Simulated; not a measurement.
## AcS (PtS-type structure)

Level of theory: DFT, PBE, scalar-relativistic, no spin polarisation; plane waves to 600 eV with PAW datasets, Γ-centred 8×8×6 mesh, 0.05 eV Gaussian smearing. The datasets are the program's generated set soft_2.

```
CELL_PARAMETERS angstrom
4.53328 0.00000 0.00000
0.00000 4.53328 0.00000
0.00000 0.00000 7.53478
ATOMIC_POSITIONS crystal
Ac 0.00000 0.50000 0.00000
Ac 0.50000 0.00000 0.50000
S 0.00000 0.00000 0.25000
S 0.00000 0.00000 0.75000
```

The structure was built from a prototype; whether the compound forms in it isn't claimed.

**Question.** Which orbitals carry the states at the Fermi level, and how many states are there?

**Answer.** Within 0.1 eV of it: Ac 6d 76 %, Ac 7s 14 % (shares among the projected shells). The density of states at the Fermi level is about 2.5 states/eV per cell, averaged over 0.3 eV.

Density of states (tetrahedra, averaged over 0.3 eV; states/eV per cell of 4 atoms; energy in eV from the Fermi level; projections on Löwdin-orthogonalised atomic orbitals, summed over sites):

```tsv
E	total	Ac 6d	S 3p	Ac 5f	Ac 7s	Ac 6p
-5.50	0.0	0.0	0.0	0.0	0.0	0.0
-5.20	0.4	0.1	0.2	0.0	0.0	0.0
-4.90	0.9	0.2	0.6	0.0	0.1	0.0
-4.60	4.5	0.8	3.0	0.1	0.5	0.0
-4.30	5.9	1.0	4.1	0.2	0.5	0.0
-4.00	6.7	1.6	4.7	0.2	0.1	0.1
-3.70	4.5	0.8	3.2	0.2	0.1	0.1
-3.40	6.4	0.9	4.8	0.3	0.1	0.2
-3.10	6.7	0.6	5.3	0.5	0.0	0.2
-2.80	4.0	0.2	3.3	0.3	0.0	0.1
-2.50	0.2	0.0	0.2	0.0	0.0	0.0
-2.20	0.0	0.0	0.0	0.0	0.0	0.0
-1.90	0.0	0.0	0.0	0.0	0.0	0.0
-1.60	0.2	0.1	0.0	0.0	0.1	0.0
-1.30	0.4	0.2	0.0	0.0	0.2	0.0
-1.00	0.8	0.4	0.0	0.0	0.3	0.0
-0.70	1.4	0.8	0.1	0.0	0.4	0.0
-0.40	2.2	1.6	0.1	0.1	0.5	0.0
-0.10	2.3	1.6	0.1	0.1	0.3	0.0
0.20	1.5	1.1	0.1	0.1	0.2	0.0
0.50	2.3	1.5	0.1	0.2	0.3	0.0
0.80	1.6	1.0	0.1	0.2	0.2	0.0
1.10	6.5	4.7	0.5	0.8	0.3	0.0
1.40	6.9	4.7	0.4	1.1	0.2	0.0
1.70	3.4	2.5	0.1	0.5	0.1	0.0
2.00	4.2	3.0	0.1	0.6	0.2	0.0
2.30	4.0	2.5	0.1	0.8	0.3	0.0
2.60	4.6	2.7	0.1	1.1	0.4	0.0
2.90	6.3	3.9	0.1	1.5	0.4	0.0
3.20	5.3	2.7	0.1	1.8	0.2	0.0
3.50	7.0	1.9	0.1	4.0	0.2	0.0
3.80	9.3	1.9	0.2	6.1	0.3	0.0
4.10	11.5	2.4	0.2	7.7	0.4	0.0
```

A formal count (Ac³⁺, S²⁻) leaves 1 electron a formula unit beyond the anions' closed shells. It goes into the bands above the anion p states, which fits the metal found.

No spin–orbit coupling, a notable omission for heavy elements.

Timing: the PBE single point behind this (4 atoms in its input) took 88 s (wall time) on 2 threads (processor not recorded). The program was a development build.
